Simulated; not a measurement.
Unnamed-code input:

Unnamed-code input:
```yaml
crystal:
  lattice:
    - [5.5699993509, 0.0, 0.0]
    - [-2.7849996754, 4.8237609369, 0.0]
    - [0.0, 0.0, 5.09459]
  atoms:
    - { symbol: Hf, position: [0.0, 0.332896, 0.252263] }
    - { symbol: Hf, position: [0.332896, 0.332896, 0.747737] }
    - { symbol: Hf, position: [0.667104, 0.667104, 0.252263] }
    - { symbol: Hf, position: [0.0, 0.667104, 0.747737] }
    - { symbol: Hf, position: [0.332896, 0.0, 0.252263] }
    - { symbol: Hf, position: [0.667104, 0.0, 0.747737] }
    - { symbol: O, position: [0.0, 0.0, 0.0] }
kpoints:
  mp_grid: { grid: [5, 5, 5] }
basis: { xc_grid: 2 }
hamiltonian:
  xc: pbesol
  pseudopotentials: { paw: { folder: ./paw }, kind: paw }
scf:
  occupations: { method: gaussian, width: 0.05 }
relax:
  f_tol: 0.02
  max_steps: 150
  cell: {}
output: { eigenvalues: true }
```

Output (shortened):

```
Relaxation: its limit of steps is 150 (relax.max_steps)
Pseudopotentials: kind: paw
Pseudopotential: Hf, paw, valence charge 26
Pseudopotential: O, paw, valence charge 6
Functional definition: PBEsol
Crystal: 7 atoms, lattice volume = 136.883 Å³
Basis set: ecut = 420 eV, 2717 PW (Γ), exchange–correlation on 80×80×72 points (8 copies of the dense FFT grid, shifted against one another)
Bands: 98, of which v1, the nominal top of the filled ones, is band 81 counted from 1 (80 counted from 0)
Symmetry: 12 space group operations
Space group: P-31m (ITA 162), of the structure as read, at distance tolerance 5.2e-5 Å
k-points: 19 of 125
PAW frozen core: Hf, regenerated for the run's functional, and the local potential with it
PAW frozen core: O, regenerated for the run's functional, and the local potential with it
Initial density: superposition of atomic densities (chi_scale 0.1, normalization cell, long waves kept (reshape's long-wave potential 0.08 eV rms))
Initial wavefunctions: pseudopotential atomic-orbital guess
Eigensolver: davidson
Functional: x = pbesol(κ = 0.804, μ = 0.12345679012345678), c = pbesol(β = 0.046)
all-band conjugate gradients solve this SCF's bands
SCF 1 converged in 10 iterations: F = -94156.780641 eV  dr2 = 1.28e-8
relax step   1: F+E_penalty+E_count = -94156.78064066 eV  Δ(F+E_penalty+E_count) = +0.000e0 eV  max|allowed force component| = 1.691e-1 eV/Å  Δτ_max = 0.0000 Å  P = -3.943 GPa  Ω = 136.883 Å³  (10 SCF iters, dr2 threshold 1.00e-7 eV, accepted)
density extrapolation: transplant  |δρ|_rms = 3.818e-2 e/Å³  SAD shift = 1.196e0 e/Å³
Crystal: 7 atoms, lattice volume = 117.966 Å³
Basis set: ecut = 420 eV, 2291 PW (Γ), exchange–correlation on 80×80×72 points (8 copies of the dense FFT grid, shifted against one another)
Initial density: handed on by an earlier stage of this run
Initial wavefunctions: those handed on with the density
SCF 2 converged in 9 iterations: F = -94155.568073 eV  dr2 = 2.08e-7
relax step   2: F+E_penalty+E_count = -94155.56807283 eV  Δ(F+E_penalty+E_count) = +1.213e0 eV  max|allowed force component| = 1.610e0 eV/Å  Δτ_max = 0.1049 Å  P = +19.925 GPa  Ω = 117.966 Å³  energy of the carried Pulay correction = +1.442e-2 eV  (9 SCF …
density extrapolation: transplant  |δρ|_rms = 4.130e-2 e/Å³  SAD shift = 1.079e0 e/Å³
Crystal: 7 atoms, lattice volume = 133.455 Å³
Basis set: ecut = 420 eV, 2603 PW (Γ), exchange–correlation on 80×80×72 points (8 copies of the dense FFT grid, shifted against one another)
SCF 3 converged in 11 iterations: F = -94156.842089 eV  dr2 = 9.27e-12
relax step   3: F+E_penalty+E_count = -94156.84208940 eV  Δ(F+E_penalty+E_count) = -6.145e-2 eV  max|allowed force component| = 8.564e-2 eV/Å  Δτ_max = 0.0106 Å  P = -0.724 GPa  Ω = 133.455 Å³  energy of the carried Pulay correction = +2.464e-3 eV  (11 SCF iters, accepted)
density extrapolation: transplant  |δρ|_rms = 3.853e-2 e/Å³  SAD shift = 6.288e-2 e/Å³
Crystal: 7 atoms, lattice volume = 132.573 Å³
SCF 4 converged in 5 iterations: F = -94156.846396 eV  dr2 = 2.90e-7
relax step   4: F+E_penalty+E_count = -94156.84639586 eV  Δ(F+E_penalty+E_count) = -4.306e-3 eV  max|allowed force component| = 1.966e-2 eV/Å  Δτ_max = 0.0056 Å  P = +0.132 GPa  Ω = 132.573 Å³  energy of the carried Pulay correction = +3.108e-3 eV  (5 SCF …
density extrapolation: transplant  |δρ|_rms = 3.866e-2 e/Å³  SAD shift = 2.463e-2 e/Å³
Crystal: 7 atoms, lattice volume = 132.708 Å³
SCF 5 converged in 5 iterations: F = -94156.846352 eV  dr2 = 2.61e-8
relax step   5: F+E_penalty+E_count = -94156.84635236 eV  Δ(F+E_penalty+E_count) = +4.350e-5 eV  max|allowed force component| = 2.368e-2 eV/Å  Δτ_max = 0.0023 Å  P = -0.043 GPa  Ω = 132.708 Å³  energy of the carried Pulay correction = +3.009e-3 eV  (5 SCF …
density extrapolation: transplant  |δρ|_rms = 3.869e-2 e/Å³  SAD shift = 2.045e-2 e/Å³
Crystal: 7 atoms, lattice volume = 132.708 Å³
SCF 6 converged in 5 iterations: F = -94156.846392 eV  dr2 = 1.03e-8
relax step   6: F+E_penalty+E_count = -94156.84639234 eV  Δ(F+E_penalty+E_count) = -3.998e-5 eV  max|allowed force component| = 1.558e-2 eV/Å  Δτ_max = 0.0019 Å  P = -0.001 GPa  Ω = 132.708 Å³  energy of the carried Pulay correction = +3.009e-3 eV  (5 SCF …
Crystal: 7 atoms, lattice volume = 132.708 Å³
Initial wavefunctions: pseudopotential atomic-orbital guess (no wavefunctions were taken with the density)
SCF 7 converged in 7 iterations: F = -94156.843741 eV  dr2 = 2.14e-12
relax step   7: F+E_penalty+E_count = -94156.84374113 eV  Δ(F+E_penalty+E_count) = +2.651e-3 eV  max|allowed force component| = 1.583e-2 eV/Å  Δτ_max = 0.0000 Å  P = -0.025 GPa  Ω = 132.708 Å³  stress off target by 3.17e-2 GPa  SCF on the basis re-selected at …
SCF converged after 7 iterations
Free energy (F): -94156.843741 eV
Harris-Foulkes:  -94156.843741 eV  (|F-HF|=0.00e0)
Internal energy: -94156.838976 eV  (E = F + TS)
E sigma→0 (E₀):  -94156.841358 eV
Entropy (-TS):   -0.004765 eV (-0.681 meV/atom)
Fermi energy:    18.704872 eV
--- Per-component energies (eV) ---
  E_band       = 98.115353
  E_kinetic    = 2627.558558
  E_local      = -37459.307260  (includes V_loc(G=0)·N_el)
  E_nonlocal   = 444.416936
  E_hartree    = 18259.713534
  E_xc         = -1660.184216
  E_vxc        = -1620.859188  (∫ρ·V_xc dr)
  E_paw        = -45612.466165  (= ΣΔE_a)
  E_vpaw       = -413.122204  (= ΣTr[D̂ρ^β])
  E_aug_tail   = 0.001463  (compensation charges beyond the density's cutoff)
  E_ewald      = -30764.113450
  E_core_change = 7.541625  (= ΣΔE_core)
  E_smearing   = -0.004765  (= −TS)
  E_closure    = 0.000000  (closes the sum)
  Σ components = -94156.843741   (vs F -94156.843741, Δ=0.00e0)
--- Forces (eV/Å), atoms counted from 1 ---
  atom   1  Hf    -0.00791729     0.01371315    -0.00634852
  atom   2  Hf     0.00791729     0.01371315     0.00634852
  atom   3  Hf    -0.00791729    -0.01371315    -0.00634852
  atom   4  Hf     0.00791729    -0.01371315     0.00634852
  atom   5  Hf     0.01583458     0.00000000    -0.00634852
  atom   6  Hf    -0.01583458     0.00000000     0.00634852
  atom   7  O      0.00000000     0.00000000     0.00000000
  max |Σ_I F_I| component: 1.45e-17 eV/Å
--- Stress (GPa, compression-positive) ---
       -0.031699       0.000000       0.000000
        0.000000      -0.031699       0.000000
        0.000000       0.000000      -0.010411
  P = ⅓ Tr σ = -0.0246 GPa (-0.246 kbar)
  The stress holds the Pulay correction. Without it, at fixed plane waves, as pw.x and ABINIT print it: P = -0.1433 GPa
  The stress includes an estimate of the error left by incomplete SCF convergence (largest component 0.0000 GPa).
--- Band table (eV; the first three rows and the last of 19) ---
  k-point 0: bands = ["-43.0260", "-42.9498", "-42.9435", "-42.9435", "-42.9430", "-42.9430", "-12.3173", "-11.9684", "-11.8662", "-11.7923", "-11.7923", "-11.7760", "-11.7760", "-11.6715", "-11.6446", "-11.6446", "-11.5951", "-11.5951", "-11.5775", …
  k-point 1: bands = ["-43.0190", "-42.9569", "-42.9435", "-42.9435", "-42.9429", "-42.9429", "-12.2413", "-11.9265", "-11.9257", "-11.9257", "-11.8400", "-11.8263", "-11.8263", "-11.7137", "-11.6051", "-11.5685", "-11.5685", "-11.4820", "-11.4820", …
  k-point 2: bands = ["-43.0012", "-42.9749", "-42.9436", "-42.9436", "-42.9428", "-42.9428", "-12.0593", "-12.0222", "-12.0222", "-11.9120", "-11.9120", "-11.8304", "-11.7994", "-11.7730", "-11.6743", "-11.5684", "-11.4731", "-11.4731", "-11.3898", …
  k-point 18: bands = ["-42.9815", "-42.9804", "-42.9657", "-42.9418", "-42.9414", "-42.9384", "-12.2376", "-11.9651", "-11.9617", "-11.9096", "-11.7900", "-11.7883", "-11.7430", "-11.6860", "-11.6704", "-11.5478", "-11.5242", "-11.4999", "-11.4385", …
  band table: 98 of 98 bands, residual norms ≤ 1.0e-3 eV
--- Relaxed structure (6 steps of the walk, 5 accepted, 1 SCFs on fresh bases) ---
  F+E_penalty+E_count = -94156.84374113 eV   max|allowed force component| = 1.583e-2 eV/Å   (the final SCF, on the basis selected at the relaxed cell)
to start a new deck from the relaxed geometry:
  cell:  # Å, volume = 132.7080 Å³
    - [5.5054275061736115, -2.8532756653811717e-11, -8.842788871318605e-18]
    - [-2.7527137530620958, 4.767840079054223, -1.980866394579798e-18]
    - [-8.088041114231768e-18, -6.761714444278443e-18, 5.055735281493494]
  atoms:
    - { symbol: Hf, position: [2.83126671404774e-17, 0.33361032556512193, 0.2557578202025968] }
    - { symbol: Hf, position: [0.3336103255651219, 0.33361032556512193, 0.7442421797974031] }
    - { symbol: Hf, position: [0.6663896744348781, 0.666389674434878, 0.2557578202025968] }
    - { symbol: Hf, position: [5.713225908427075e-17, 0.6663896744348781, 0.7442421797974031] }
    - { symbol: Hf, position: [0.3336103255651218, 2.3179037258421938e-19, 0.2557578202025968] }
    - { symbol: Hf, position: [0.666389674434878, -2.5747755437582473e-19, 0.7442421797974031] }
    - { symbol: O, position: [0.0, 0.0, 0.0] }
```

Cost: very roughly 4 core-minutes on shared cores.

The start of the workflow was typed in or built on a structure type; neither database checked (COD, Materials Project) lists it. Its standing as an ambient phase is unchecked. The PBEsol relaxation kept the symmetry of its start; whether a distortion lowers the energy is not shown. The run is not spin-polarised. Spin–orbit coupling is left out wherever it is not named.

Potentials: the earlier of the program's two PAW sets. The files were generated under PBE; for other functionals the program regenerates the frozen cores, and for LDA and PBEsol the local potential too.

The unnamed code is a plane-wave DFT program.
